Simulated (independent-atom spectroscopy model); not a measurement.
Cs₂PaF₇: electron-excited X-ray lines

Material: Cs₂PaF₇, density 5.708 g/cm³ (from a DFT-relaxed cell). Calculated thin-foil intensities (RBEB ionisation, xraylib yields and rates) for an ideal detector. Only a fixed set of main lines is modelled (Kα, Kβ; from Sc Lℓ, Lη, Lα, Lβ1-4,6,15, Lγ1-3; from Gd Mα and Mβ, which are rough), and Siegbahn partners within 80 eV are merged at their weighted mean. Lines under 0.5 % are left out.

Input settings:

```yaml
task: "edx"
elements: ["Cs", "Pa", "F"]
counts: [2, 1, 7]
density: 5.708   # g/cm^3
beam_energy: 80.0   # keV
range_end: 20   # keV
```

Conditions: 80 keV beam, spectrum up to 20 keV.

```tsv
energy (keV)	assignment	relative intensity
0.677	F Kα1,2	100.0
3.086	Pa Mα1,2	41.6
3.240	Pa Mβ	24.7
3.795	Cs Lℓ	1.5
4.285	Cs Lα1,2	39.7
4.620	Cs Lβ1	17.6
4.690	Cs Lβ3,4	6.9
4.935	Cs Lβ2,15	6.0
5.281	Cs Lγ1	2.7
5.549	Cs Lγ2,3	1.6
11.372	Pa Lℓ	0.87
13.127	Pa Lα2	1.5
13.291	Pa Lα1	12.9
16.022	Pa Lβ2,15	3.0
16.104	Pa Lβ4	0.58
16.708	Pa Lβ1	4.1
16.931	Pa Lβ3	0.52
19.571	Pa Lγ1	0.92
```

Q: How do the shares of the listed intensity compare with the atomic fractions?

A: F: 37.5 % of the intensity, 70.0 % of the atoms; Pa: 34.0 % of the intensity, 10.0 % of the atoms; Cs: 28.5 % of the intensity, 20.0 % of the atoms. Ionisation cross sections and fluorescence yields differ from line to line.
